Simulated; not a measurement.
**Y2Be2N and its competing phases**

All numbers below come from DFT PBE, scalar-relativistic, plane waves, PAW. All cells share a 420 eV cutoff and Γ-centred k meshes spaced at most about 0.3 Å⁻¹ (about 0.25 or finer for metals, 2π included). No spin polarisation.

Formation energies are uncorrected and refer to the elements' standard structures at the same level (N₂ as a molecule).

These are static total energies at zero pressure. A magnetic state wasn't ruled out in cells without spin, among them Y2Be2N I4/mmm.

The competitors are the elements and 3 reference phases of this chemical system (from databases or known types: Be3N2, YBe13, YN), relaxed at the same level; other known phases may be missing.

The candidate was reached from: random cell.

```cif
data_structure
_symmetry_space_group_name_H-M 'I4/mmm'
_symmetry_Int_Tables_number 139
_cell_length_a 4.8233
_cell_length_b 4.8233
_cell_length_c 7.1301
_cell_angle_alpha 90.000
_cell_angle_beta 90.000
_cell_angle_gamma 90.000
_cell_volume 165.87
loop_
_atom_site_label
_atom_site_type_symbol
_atom_site_symmetry_multiplicity
_atom_site_Wyckoff_symbol
_atom_site_fract_x
_atom_site_fract_y
_atom_site_fract_z
_atom_site_occupancy
Y1 Y 4 c 0.00000 0.50000 0.00000 1
Be1 Be 4 e 0.50000 0.50000 0.27362 1
N1 N 2 a 0.00000 0.00000 0.00000 1
```

The lowest competing mixture at this composition:

```csv
phase,space group,source,share of atoms,ΔE_f (eV/atom)
Y,-,element,0.1692,0.000
YBe13,Fm-3c (No. 226),Materials Project,0.4308,-0.186
YN,Fm-3m (No. 225),textbook type,0.4000,-1.699
```

Question: What are the hull's energy here, the candidate's formation energy and its margin?

Answer: The hull lies at -0.760 eV/atom, the weighted sum of the last column. The candidate has -0.621 eV/atom, which is 139 meV/atom above it. The candidate matches no cell in the subsets of the Crystallography Open Database and the Materials Project at hand. It is metastable at best. Whether it is a true minimum wasn't tested by phonons.
